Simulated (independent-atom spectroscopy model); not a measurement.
PrGdAl₄: ion backscattering

Material: PrGdAl₄, density 5.317 g/cm³ (from a DFT-relaxed cell). Calculated for a thin film: kinematic factor at the mean atomic weight, Rutherford cross section in the laboratory frame with L'Ecuyer screening, area = atoms × cross section. Energy loss, isotope splitting and nuclear resonances are left out, resolution is ideal, and atoms about as light as the ion give no peak.

Conditions: 2.3 MeV ⁴He ions, scattering angle 170°.

| energy (keV) | assignment | relative intensity | kinematic factor | cross section (b/sr) |
| --- | --- | --- | --- | --- |
| 1271 | Al | 16.0 | 0.5525 | 0.161 |
| 2055 | Pr | 85.1 | 0.8933 | 3.42 |
| 2079 | Gd | 100.0 | 0.9039 | 4.02 |
